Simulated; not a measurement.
# Is this BPt3 structure a true minimum?

The structure comes from a generated guess, relaxed at this level; another structure or a mixture of phases may lie lower.

These are results of an electronic-structure code, DFT PBE, scalar-relativistic, plane waves, PAW, not measurements. Plane waves to 420 eV, a k mesh through Γ of 14×14×6 on the computed 8-atom cell and Gaussian smearing (0.10 eV); no spin polarisation.

The cell below (8 atoms, space group C2/m (No. 12)) is relaxed within its symmetry.

```
B Pt
1.0
     5.91690   -1.41140    0.00000
     5.91690    1.41140    0.00000
    -2.16725    0.00000    6.77583
B Pt
2 6
Direct
  0.00000 0.00000 0.00000
  0.00000 0.00000 0.50000
  0.82244 0.82244 0.90611
  0.82253 0.82253 0.41638
  0.17748 0.17748 0.58362
  0.17756 0.17756 0.09389
  0.48439 0.48439 0.24284
  0.51561 0.51561 0.75716
```

For the test it was strained at random (σ = 1.5 % a component), the atoms were moved at random (σ = 0.05 Å), and all was relaxed again on a coarse 8×8×4 mesh (in the run’s order of axes) with 0.20 eV smearing, with no symmetry imposed.

Spin–orbit coupling, which can matter for Pt, is left out.

Task: What happens?

Result: It returns, within 1 meV/atom of the unmoved cell on that mesh and with the same symmetry when read at 0.1 Å (P1 at 0.01 Å, so small strains and shifts remain). No instability shows in this cell; modes of other wave vectors, which need another repeat, aren't tested.

Wall-clock times with 8 atoms in the input, where recorded: PBE single point, 6 s; PBE cell relaxation (2 runs), 78 s to 2.5 min each. They ran on 4 threads of Arm Neoverse V2. Launch command: `dft run input.yaml --threads 4 --pin off --max-ram 8192MiB --backend cpu --events-out ev --progress --plain --runs-dir out`. This isn't a like-for-like benchmark. The hosts were shared, so the times are rough. The program was a development build.
